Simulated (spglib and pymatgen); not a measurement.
## NiH structure problem

Data:

```
NiH
1.0
    0.00000     1.83867     1.83867
    1.83867     0.00000     1.83867
    1.83867     1.83867     0.00000
Ni H
1 1
Direct
  0.00000   0.00000   0.00000
  0.50000   0.50000   0.50000
```

Q: Find the space group, the conventional cell and the occupied Wyckoff positions.

A: Cubic, point group m-3m, Pearson symbol cF8, rock salt structure; the primitive cell holds 2 atoms. Sites, in one of the equivalent choices of origin:

Space group Fm-3m (No. 225); a = b = c = 3.6773 Å, α = β = γ = 90.00°

```csv
atom,site,symmetry,x,y,z
Ni,4a,m-3m,0.0000,0.0000,0.0000
H,4b,m-3m,0.5000,0.5000,0.5000
```

The structure is the DFT-relaxed one (GGA, GGA+U or r2SCAN) of Materials Project entry mp-24719. By spglib and pymatgen, symprec 0.01 Å.
